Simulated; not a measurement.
ReC (CsCl type, Pm-3m) under volume change, the unnamed program at the PBEsol level (PAW), scaled uniformly.

```tsv
V (Å³/atom)	E − E(relaxed) (meV/atom)	P (GPa)
8.656	121.8	49.57
8.941	51.1	30.31
9.226	___	___
9.512	0.0	0.00
9.797	___	___
10.082	41.2	-21.91
10.368	88.0	-30.42
```

Some entries are withheld; supply them.


- 9.226, E − E(relaxed) (meV/atom): 12.1
- 9.226, P (GPa): 13.94
- 9.797, E − E(relaxed) (meV/atom): 10.8
- 9.797, P (GPa): -11.86

What does a third-order Birch–Murnaghan fit give for V₀, B₀ and B′?

V₀ = 9.51 Å³/atom, B₀ = 427 GPa, B′ = 4.4.

The cell is a constructed one: a structure type filled with these elements; neither database checked (COD, Materials Project) lists it. Whether it is the stable phase at ambient conditions was not checked. Symmetry was held in the PBEsol relaxation. At this level the phase is dynamically unstable (imaginary phonons). No spin polarisation was allowed. Scalar-relativistic: spin–orbit coupling is off unless named, which matters more the heavier the elements.

Potentials: the earlier of the program's two PAW sets. The files were generated under PBE; for other functionals the program regenerates the frozen cores, and for LDA and PBEsol the local potential too.
